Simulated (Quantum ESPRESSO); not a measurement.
```xyz
3
Lattice="4.3096 0.0000 0.0000 -2.1548 3.7322 0.0000 0.0000 0.0000 6.8078" Properties=species:S:1:pos:R:3 pbc="T T T"
Bi     0.0000     0.0000     0.0419
Te     0.0000     2.4882     1.7764
Br     2.1548     1.2441     4.9896
```
The geometry is a computed Materials Project entry, not a measured one. It is BiTeBr in P3m1; whether this form has been observed was not checked. Stability against distortions was not tested. Forces on the atoms reach 0.11 eV/Å at this level. The layers lie 3.2 Å apart; this gap hangs on dispersion, and neither it nor the stacking was checked against the measured crystal.

A lattice sum over point charges, one formal value an element (Bi +3, Te -2, Br -1), with no Sternheimer factor, costs far less than a self-consistent run. Taken along the main axis of each site's self-consistent tensor, it gives:

```csv
site,"V along that axis, point charges (a.u.)"
Bi (atom 1),-0.029
Te (atom 2),0.008
Br (atom 3),-0.005
```

Q: How do the values of the PAW reconstruction of the field gradient on a scalar-relativistic PBE ground state (a modified build of Quantum ESPRESSO, JTH datasets) compare?

A: 
| site | Vzz, PAW (a.u.) | PAW over point charges |
|---|---|---|
| Bi | 0.249 | -8.7 |
| Te | -0.547 | -66 |
| Br | 0.414 | -84 |
Along that axis the sign differs on Bi, Te, Br.  Cores are frozen. Against all-electron runs on small test molecules, this scheme's |Vzz| missed by −5 % on Br. Bi, Te had no test against all-electron runs. Spin–orbit coupling is left out, a limit on Bi, Te.
